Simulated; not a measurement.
Input file for the program:

Input:
```yaml
crystal:
  lattice:
    - [4.878040251, 0.0, 0.0]
    - [0.0, 4.878040251, 0.0]
    - [0.0, 0.0, 4.878040251]
  atoms:
    - { symbol: Sr, position: [0.0, 0.0, 0.0] }
    - { symbol: Pb, position: [0.5, 0.5, 0.0] }
    - { symbol: Pb, position: [0.0, 0.5, 0.5] }
    - { symbol: Pb, position: [0.5, 0.0, 0.5] }
kpoints:
  mp_grid: { grid: [9, 9, 9] }
  band_path:
    path:
      - [[0.0, 0.0, 0.0], [0.0, 0.5, 0.0], [0.5, 0.5, 0.0], [0.0, 0.0, 0.0], [0.5, 0.5, 0.5], [0.0, 0.5, 0.0]]  # Γ-X-M-Γ-R-X
      - [[0.5, 0.5, 0.5], [0.5, 0.5, 0.0]]  # R-M
    npoints: 18
basis: { xc_grid: 2 }
hamiltonian:
  xc: lda
  pseudopotentials: { kind: paw }
scf:
  n_extra_bands: 8
  convergence: { dr2_threshold: 0.0000000001 }
  occupations: { method: gaussian, width: 0.1 }
checkpoint: { write: metal.run }
output:
  forces: true
  stress: true
  eigenvalues: true
  cutoff_correction: 700 eV
  dos:
    e_range: [-15.0, 12.0]
    de: 0.05
    nscf_kmesh: { grid: [13, 13, 13] }
    projected: { site_lists: { cell: [Pb, Sr] } }
```

Output (shortened):

```
Pseudopotential: Sr, paw, valence charge 10
Pseudopotential: Pb, paw, valence charge 14
Functional definition: SPW92
Crystal: 4 atoms, lattice volume = 116.074 Å³
Basis set: ecut = 420 eV, 2301 PW (Γ), exchange–correlation on 72×72×72 points (8 copies of the dense FFT grid, shifted against one another)
Bands: 34, of which v1, the nominal top of the filled ones, is band 26 counted from 1 (25 counted from 0)
Symmetry: 48 space group operations
Space group: Pm-3m (ITA 221), of the structure as read, at distance tolerance 4.9e-5 Å
k-points: 35 of 729
SCF iter   1: F=—  HF=-38253.118338 eV  |F-HF|=—  |Δ(HF+E_count)|=         —  Δρ=5.52e-3  dr2=2.85e-2  ethr=1.77e-3  ⟨swp⟩=9.5  Hψ=7173  notcnv=0  defer=1
preconditioner: auto → Kerker (q_TF=auto, 2.387 Å⁻¹)
SCF iter   2: F=—  HF=-38253.114546 eV  |F-HF|=—  |Δ(HF+E_count)|=   3.79e-3  Δρ=2.84e-3  dr2=8.52e-3  ethr=5.48e-5  ⟨swp⟩=1.9  Hψ=1674  notcnv=0  defer=6
SCF iter   3: F=—  HF=-38253.111779 eV  |F-HF|=—  |Δ(HF+E_count)|=   2.77e-3  Δρ=4.61e-4  dr2=1.04e-3  ethr=1.64e-5  ⟨swp⟩=2.9  Hψ=1952  notcnv=0  defer=6
SCF iter   4: F=—  HF=-38253.111423 eV  |F-HF|=—  |Δ(HF+E_count)|=   3.56e-4  Δρ=1.40e-4  dr2=7.11e-5  ethr=2.00e-6  ⟨swp⟩=2.0  Hψ=1354  notcnv=0  defer=6
SCF iter   5: F=—  HF=-38253.111402 eV  |F-HF|=—  |Δ(HF+E_count)|=   2.12e-5  Δρ=5.99e-5  dr2=1.72e-5  ethr=1.37e-7  ⟨swp⟩=2.0  Hψ=1273  notcnv=0  defer=6
SCF iter   6: F=—  HF=-38253.111401 eV  |F-HF|=—  |Δ(HF+E_count)|=   1.21e-6  Δρ=1.70e-5  dr2=6.81e-7  ethr=3.30e-8  ⟨swp⟩=2.1  Hψ=1411  notcnv=0  defer=6
SCF iter   7: F=—  HF=-38253.111397 eV  |F-HF|=—  |Δ(HF+E_count)|=   3.55e-6  Δρ=6.43e-6  dr2=7.51e-8  ethr=1.31e-9  ⟨swp⟩=2.1  Hψ=1918  notcnv=0  defer=6
SCF iter   8: F=—  HF=-38253.111397 eV  |F-HF|=—  |Δ(HF+E_count)|=   1.90e-8  Δρ=8.64e-7  dr2=1.63e-9  ethr=1.44e-10  ⟨swp⟩=2.2  Hψ=2007  notcnv=0  defer=6
SCF iter   9: F=-38253.111397 eV  HF=-38253.111397 eV  |F-HF|=4.37e-11  |Δ(HF+E_count)|=  3.49e-10  Δρ=2.09e-7  dr2=8.68e-11  ethr=1.00e-12  ⟨swp⟩=9.9  Hψ=6811  notcnv=0
SCF 1 converged in 9 iterations: F = -38253.111397 eV  dr2 = 8.68e-11
NSCF: frozen V_eff on 110 k-points
NSCF: frozen V_eff on 84 k-points
SCF converged after 9 iterations
Free energy (F): -38253.111397 eV
Harris-Foulkes:  -38253.111397 eV  (|F-HF|=4.37e-11)
Internal energy: -38253.103186 eV  (E = F + TS)
E sigma→0 (E₀):  -38253.107292 eV
Entropy (-TS):   -0.008211 eV (-2.053 meV/atom)
Estimated correction to a cutoff of 700 eV: -0.002664 eV
Fermi energy:    11.014116 eV
--- Per-component energies (eV) ---
  E_band       = -173.943360
  E_kinetic    = 1121.118057
  E_local      = -3637.204749  (includes V_loc(G=0)·N_el)
  E_nonlocal   = 1266.491030
  E_hartree    = 1350.094089
  E_xc         = -830.854285
  E_vxc        = -565.065166  (∫ρ·V_xc dr)
  E_paw        = -32908.312064  (= ΣΔE_a)
  E_vpaw       = -1059.470821  (= ΣTr[D̂ρ^β])
  E_aug_tail   = 0.000134  (compensation charges beyond the density's cutoff)
  E_ewald      = -4614.496392
  E_core_change = 0.060995  (= ΣΔE_core)
  E_smearing   = -0.008211  (= −TS)
  E_closure    = 0.000000  (closes the sum)
  Σ components = -38253.111397   (vs F -38253.111397, Δ=0.00e0)
  [band-id]    e_kinetic+e_local+e_nonlocal+2·e_hartree+e_vxc+e_vpaw+e_augmentation_tail = -173.943338   (vs E_band -173.943360, Δ=2.25e-5)
--- Forces (eV/Å), atoms counted from 1 ---
  atom   1  Sr     0.00000000     0.00000000     0.00000000
  atom   2  Pb     0.00000000     0.00000000     0.00000000
  atom   3  Pb     0.00000000     0.00000000     0.00000000
  atom   4  Pb     0.00000000     0.00000000     0.00000000
  max |Σ_I F_I| component: 0.0 eV/Å
--- Stress (GPa, compression-positive) ---
       -0.001610       0.000000       0.000000
        0.000000      -0.001610       0.000000
        0.000000       0.000000      -0.001610
  P = ⅓ Tr σ = -0.0016 GPa (-0.016 kbar)
--- Band table (eV; the first three rows and the last of 35) ---
  k-point 0: bands = ["-24.3652", "-6.4863", "-6.4863", "-6.4863", "-6.0372", "-6.0372", "-6.0372", "-6.0144", "-5.8823", "-5.8823", "-5.7830", "-5.7830", "-5.7830", "-5.7055", "-5.7055", "-5.5924", "-5.5597", "-5.5597", "-5.5597", "-0.2918", "4.1621", …
  k-point 1: bands = ["-24.3651", "-6.5069", "-6.5002", "-6.5002", "-6.0348", "-6.0203", "-6.0203", "-5.9989", "-5.8768", "-5.8740", "-5.7854", "-5.7714", "-5.7714", "-5.7105", "-5.7053", "-5.5993", "-5.5743", "-5.5743", "-5.5597", "-0.2070", "3.9105", …
  k-point 2: bands = ["-24.3647", "-6.5548", "-6.5321", "-6.5321", "-6.0286", "-5.9750", "-5.9750", "-5.9603", "-5.8630", "-5.8506", "-5.7917", "-5.7426", "-5.7426", "-5.7261", "-5.7049", "-5.6189", "-5.6160", "-5.6160", "-5.5596", "0.0406", "3.3053", …
  k-point 34: bands = ["-24.3623", "-6.5406", "-6.5261", "-6.5261", "-5.9385", "-5.9288", "-5.9288", "-5.9097", "-5.8962", "-5.8962", "-5.8877", "-5.7470", "-5.7448", "-5.7448", "-5.7394", "-5.7394", "-5.5992", "-5.5992", "-5.5902", "2.4752", "2.6599", …
```

Cost: about 50 core-seconds (a rough figure) on shared cores.

The workflow started from an entry of the Crystallography Open Database (COD); the relaxed space group is not among those it files for this formula. COD files the formula under space group No. 123, so this cell is another polymorph or a model. Whether it is the stable phase at ambient conditions was not checked. The entry is tetragonal (a = 4.965 Å, c = 5.024 Å), while the LDA-relaxed cell is cubic; of distortions, only those at the zone centre were tested. Scalar-relativistic: spin–orbit coupling is off unless named, which matters more the heavier the elements.

Potentials: the later of the program's two PAW sets.

The program is a plane-wave DFT code.
